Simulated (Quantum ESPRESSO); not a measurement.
# Electric field gradients in TlI

```
CELL_PARAMETERS angstrom
      2.29100    -6.46000     0.00000
      2.29100     6.46000     0.00000
      0.00000     0.00000     5.25100
ATOMIC_POSITIONS crystal
  Tl 0.60817 0.39183 0.25000
  Tl 0.39183 0.60817 0.75000
  I  0.86648 0.13352 0.25000
  I  0.13352 0.86648 0.75000
```
The cell was made here from an entry of the Crystallography Open Database (unchecked): atoms relaxed with PBE in the measured cell (PBE without dispersion, pw.x of a modified build of Quantum ESPRESSO, symmetry kept).  Stability against distortions was not tested.

Computed: field gradients by PBE PAW (JTH datasets; density from pw.x of Quantum ESPRESSO, gradients reconstructed from it by a script), 20 Ha, k-mesh 5×5×4 through Γ.

```tsv
site	site symmetry	Vzz (10²¹ V/m²)	η_Q	∣C_Q∣ (MHz)
Tl (atoms 1, 2)	m2m	2.48	0.17	–
I (atoms 3, 4)	m2m	2.48	0.26	41.8 (¹²⁷I)
```

Quadrupole moments taken as inputs (sizes, barn, from the tables of PySCF and pymatgen): ¹²⁷I 0.696.

Principal values are ordered |Vxx| ≤ |Vyy| ≤ |Vzz|, η = (Vxx − Vyy)/Vzz, and C_Q = eQVzz/h is given by its size. Cores are frozen. Tl, I had no test against all-electron runs. Spin–orbit coupling is left out, a limit on Tl, I.
